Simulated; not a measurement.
Input:

Input:
```yaml
crystal:
  lattice:
    - [4.1910307851, 0.0, 0.0]
    - [0.0, 4.1910307851, 0.0]
    - [0.0, 0.0, 4.1910307851]
  atoms:
    - { symbol: Nb, position: [0.0, 0.5, 0.5] }
    - { symbol: Nb, position: [0.5, 0.0, 0.5] }
    - { symbol: Nb, position: [0.5, 0.5, 0.0] }
    - { symbol: O, position: [0.5, 0.0, 0.0] }
    - { symbol: O, position: [0.0, 0.5, 0.0] }
    - { symbol: O, position: [0.0, 0.0, 0.5] }
kpoints:
  mp_grid: { grid: [7, 7, 7] }
  band_path:
    path:
      - [[0.0, 0.0, 0.0], [0.0, 0.5, 0.0], [0.5, 0.5, 0.0], [0.0, 0.0, 0.0], [0.5, 0.5, 0.5], [0.0, 0.5, 0.0]]  # Γ-X-M-Γ-R-X
      - [[0.5, 0.5, 0.5], [0.5, 0.5, 0.0]]  # R-M
    npoints: 12
basis: { xc_grid: 2 }
hamiltonian:
  xc: pbesol
  pseudopotentials: { kind: paw }
magnetization: { noncollinear: true, spin_orbit: true }
scf:
  n_extra_bands: 13
  convergence: { dr2_threshold: 0.0000000001 }
  occupations: { method: gaussian, width: 0.05 }
output: { eigenvalues: true }
```

Output (shortened):

```
Pseudopotential: Nb, paw_fr, valence charge 13
Pseudopotential: O, paw_fr, valence charge 6
Functional definition: PBEsol
non-collinear run that drives no moment, with spin-orbit …
Crystal: 6 atoms, lattice volume = 73.614 Å³
Basis set: ecut = 420 eV, 1419 PW (Γ), exchange–correlation on 60×60×60 points (8 copies of the dense FFT grid, shifted against one another)
Bands: 70, of which v1, the nominal top of the filled ones, is band 57 counted from 1 (56 counted from 0)
Symmetry: 48 space group operations + 48 with time reversal
k-points: 20 of 343
Projection manifold: j_resolved (fully-relativistic pseudo-atomic orbitals)
SCF iter   1: F=—  HF=-15179.866139 eV  |F-HF|=—  |Δ(HF+E_count)|=         —  Δρ=9.35e-2  dr2=9.56e0  dr2_m=0.00e0 (ungated)  ethr=3.10e-3  |M|=0.00e0 ∫|m|=0.00e0 μB  |m|>n=0.0e0 m-floor=0.0e0 τ_xc=0.0e0  β_m=0.30  ⟨swp⟩=6.7  Hψ=3247  notcnv=0
preconditioner: auto → Resta (q_TF=auto, 2.614 Å⁻¹)
spin=Noncollinear: Resta preconditioning applied to the charge; magnetization (m_x, m_y, m_z) channels mix plain (no charge-response kernel on spin).
SCF iter   2: F=—  HF=-15178.427548 eV  |F-HF|=—  |Δ(HF+E_count)|=    1.44e0  Δρ=5.76e-2  dr2=4.45e0  dr2_m=0.00e0 (ungated)  ethr=3.10e-3  |M|=0.00e0 ∫|m|=0.00e0 μB  |m|>n=0.0e0 m-floor=0.0e0 τ_xc=0.0e0  β_m=0.55  ⟨swp⟩=2.0  Hψ=1142  notcnv=0  defer=138
SCF iter   3: F=—  HF=-15177.139584 eV  |F-HF|=—  |Δ(HF+E_count)|=    1.29e0  Δρ=2.23e-2  dr2=8.03e-1  dr2_m=0.00e0 (ungated)  ethr=3.10e-3  |M|=0.00e0 ∫|m|=0.00e0 μB  |m|>n=0.0e0 m-floor=0.0e0 τ_xc=0.0e0  β_m=0.58  ⟨swp⟩=3.2  Hψ=1428  notcnv=0  defer=136
SCF iter   4: F=—  HF=-15176.893032 eV  |F-HF|=—  |Δ(HF+E_count)|=   2.47e-1  Δρ=7.26e-3  dr2=5.53e-2  dr2_m=0.00e0 (ungated)  ethr=1.41e-3  |M|=0.00e0 ∫|m|=0.00e0 μB  |m|>n=0.0e0 m-floor=0.0e0 τ_xc=0.0e0  β_m=0.79  ⟨swp⟩=2.3  Hψ=986  notcnv=0  defer=126
SCF iter   5: F=—  HF=-15176.881374 eV  |F-HF|=—  |Δ(HF+E_count)|=   1.17e-2  Δρ=1.81e-3  dr2=3.30e-3  dr2_m=0.00e0 (ungated)  ethr=9.69e-5  |M|=0.00e0 ∫|m|=0.00e0 μB  |m|>n=0.0e0 m-floor=0.0e0 τ_xc=0.0e0  β_m=0.89  ⟨swp⟩=2.2  Hψ=1140  notcnv=0  defer=130
SCF iter   6: F=—  HF=-15176.882497 eV  |F-HF|=—  |Δ(HF+E_count)|=   1.12e-3  Δρ=5.17e-4  dr2=2.75e-4  dr2_m=0.00e0 (ungated)  ethr=5.79e-6  |M|=0.00e0 ∫|m|=0.00e0 μB  |m|>n=0.0e0 m-floor=0.0e0 τ_xc=0.0e0  β_m=0.95  ⟨swp⟩=2.0  Hψ=841  notcnv=0  defer=130
SCF iter   7: F=—  HF=-15176.882834 eV  |F-HF|=—  |Δ(HF+E_count)|=   3.37e-4  Δρ=1.18e-4  dr2=9.07e-6  dr2_m=0.00e0 (ungated)  ethr=4.83e-7  |M|=0.00e0 ∫|m|=0.00e0 μB  |m|>n=0.0e0 m-floor=0.0e0 τ_xc=0.0e0  β_m=0.97  ⟨swp⟩=2.0  Hψ=879  notcnv=0  defer=130
SCF iter   8: F=—  HF=-15176.882862 eV  |F-HF|=—  |Δ(HF+E_count)|=   2.77e-5  Δρ=1.67e-5  dr2=1.44e-7  dr2_m=0.00e0 (ungated)  ethr=1.59e-8  |M|=0.00e0 ∫|m|=0.00e0 μB  |m|>n=0.0e0 m-floor=0.0e0 τ_xc=0.0e0  β_m=0.99  ⟨swp⟩=2.2  Hψ=944  notcnv=0  defer=130
SCF iter  11: F=-15176.882862 eV  HF=-15176.882862 eV  |F-HF|=3.64e-12  |Δ(HF+E_count)|=  2.15e-10  Δρ=1.22e-7  dr2=9.27e-12  dr2_m=0.00e0 (ungated)  ethr=1.00e-12  |M|=0.00e0 ∫|m|=0.00e0 μB  |m|>n=0.0e0 m-floor=0.0e0 τ_xc=0.0e0  ⟨swp⟩=10.7  Hψ=2259  notcnv=0
SCF 1 converged in 11 iterations: F = -15176.882862 eV  dr2 = 9.27e-12
NSCF: frozen V_eff on 74 k-points
SCF converged after 11 iterations
Magnetization: |M| = 0.0000 μB,  M = (+0.0000, +0.0000, +0.0000) μB
Absolute magnetization: 0.0000 μB (∫|m|)
  site 0: m = (+0.0000, +0.0000, +0.0000) μB, |m| = 0.0000 μB  (R = 0.86 Å)
  site 1: m = (+0.0000, +0.0000, +0.0000) μB, |m| = 0.0000 μB  (R = 0.86 Å)
  site 2: m = (+0.0000, +0.0000, +0.0000) μB, |m| = 0.0000 μB  (R = 0.86 Å)
  site 3: m = (+0.0000, +0.0000, +0.0000) μB, |m| = 0.0000 μB  (R = 0.86 Å)
  site 4: m = (+0.0000, +0.0000, +0.0000) μB, |m| = 0.0000 μB  (R = 0.86 Å)
  site 5: m = (+0.0000, +0.0000, +0.0000) μB, |m| = 0.0000 μB  (R = 0.86 Å)
Free energy (F): -15176.882862 eV
Harris-Foulkes:  -15176.882862 eV  (|F-HF|=3.64e-12)
Internal energy: -15176.878223 eV  (E = F + TS)
E sigma→0 (E₀):  -15176.880542 eV
Entropy (-TS):   -0.004639 eV (-0.773 meV/atom)
Fermi energy:    16.626116 eV
--- Per-component energies (eV) ---
  E_band       = -223.485857
  E_kinetic    = 1713.633163
  E_local      = -3136.965824  (includes V_loc(G=0)·N_el)
  E_nonlocal   = 505.574858
  E_hartree    = 1023.255513
  E_xc         = -743.321957
  E_vxc        = -919.941550  (∫ρ·V_xc dr)
  E_paw        = -9512.200753  (= ΣΔE_a)
  E_vpaw       = -432.305019  (= ΣTr[D̂ρ^β])
  E_aug_tail   = 0.007450  (compensation charges beyond the density's cutoff)
  E_ewald      = -5027.535391
  E_core_change = 0.674718  (= ΣΔE_core)
  E_smearing   = -0.004639  (= −TS)
  E_closure    = 0.000000  (closes the sum)
  Σ components = -15176.882862   (vs F -15176.882862, Δ=0.00e0)
  [band-id]    e_kinetic+e_local+e_nonlocal+2·e_hartree+e_vxc+e_vpaw+e_augmentation_tail = -223.485895   (vs E_band -223.485857, Δ=-3.85e-5)
--- Band table (eV; the first three rows and the last of 20) ---
  k-point 0: bands = ["-39.1703", "-39.1703", "-38.9455", "-38.9455", "-38.9455", "-38.9455", "-16.8797", "-16.8797", "-16.8797", "-16.8797", "-16.4928", "-16.4928", "-14.9472", "-14.9472", "-14.9472", "-14.9472", "-14.7432", "-14.7432", "-14.6478", …
  k-point 1: bands = ["-39.1604", "-39.1604", "-38.9554", "-38.9554", "-38.9453", "-38.9453", "-16.8819", "-16.8819", "-16.8620", "-16.8620", "-16.5111", "-16.5111", "-14.9521", "-14.9521", "-14.9436", "-14.9436", "-14.7585", "-14.7585", "-14.6302", …
  k-point 2: bands = ["-39.1336", "-39.1336", "-38.9821", "-38.9821", "-38.9446", "-38.9446", "-16.8873", "-16.8873", "-16.8122", "-16.8122", "-16.5628", "-16.5628", "-14.9658", "-14.9658", "-14.9326", "-14.9326", "-14.7940", "-14.7940", "-14.5713", …
  k-point 19: bands = ["-39.0252", "-39.0252", "-39.0140", "-39.0140", "-39.0140", "-39.0140", "-17.0028", "-17.0028", "-16.9960", "-16.9960", "-16.6360", "-16.6360", "-15.5174", "-15.5174", "-14.6637", "-14.6637", "-14.6478", "-14.6478", "-14.6311", …
```

Cost: around 70 core-seconds (rough) on shared cores.

Space group Pm-3m. The workflow started from an entry of the Crystallography Open Database (COD), which files this formula under 3 space groups. Whether it is the stable phase at ambient conditions was not checked. The PBEsol relaxation kept the symmetry of its start; of distortions, only those at the zone centre were tested. No spin polarisation was allowed.

Potentials: the later of the program's two PAW sets.

The program is a plane-wave DFT code.
